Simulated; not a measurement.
## How far is this As2S3 from the hull?

All numbers below come from an electronic-structure code, DFT PBE, scalar-relativistic, plane waves, PAW. All cells share a 420 eV cutoff and Γ-centred k meshes spaced at most about 0.3 Å⁻¹ (about 0.25 or finer for metals, 2π included). No spin polarisation.

Formation energies are uncorrected and refer to the elements' standard structures at the same level.

Temperature and zero-point effects are left out. Weakly bound directions are ill-defined at this level, which has no dispersion term (Cmcm, P2_1/c), and this can change margins and order among such cells. The reference forms of As and S are held partly by dispersion forces, which this level lacks.

The competitors are the elements and 5 reference phases of this chemical system (from databases or known types: As2S3, As4S3, As4S5, As8S9, AsS), relaxed at the same level; other known phases may be missing.

The candidate was reached from: Pb2O3 type (P2_1/m), changed on relaxing.

```xyz
10
Lattice="1.7846 -7.4569 0.0000 1.7846 7.4569 0.0000 0.0000 0.0000 10.5349" Properties=species:S:1:pos:R:3 pbc="T T T"
As    0.0000    0.0000    0.0000
As    0.0000    0.0000    5.2674
As    1.7846   -1.6536    7.9012
As    1.7846    1.6536    2.6337
S     1.7846    7.4355    7.9012
S     1.7846   -7.4355    2.6337
S     1.7846    1.7603    0.1189
S     1.7846   -1.7603    5.3863
S     1.7846   -1.7603   10.4160
S     1.7846    1.7603    5.1486
```

Task: Is it stable, and against what?

Result: Not the lowest form: another structure of the same formula lies lower. Its formation energy is 0.053 eV/atom. The lowest competing phase at this composition is this:

| phase | space group | source | share of atoms | ΔE_f (eV/atom) |
| --- | --- | --- | --- | --- |
| As2S3 | P2_1/c (No. 14) | COD | 1.0000 | -0.142 |

The candidate lies 195 meV/atom above this phase. The candidate matches no cell in the subsets of the Crystallography Open Database and the Materials Project at hand. It is metastable at best. Whether it is a true minimum wasn't tested by phonons.
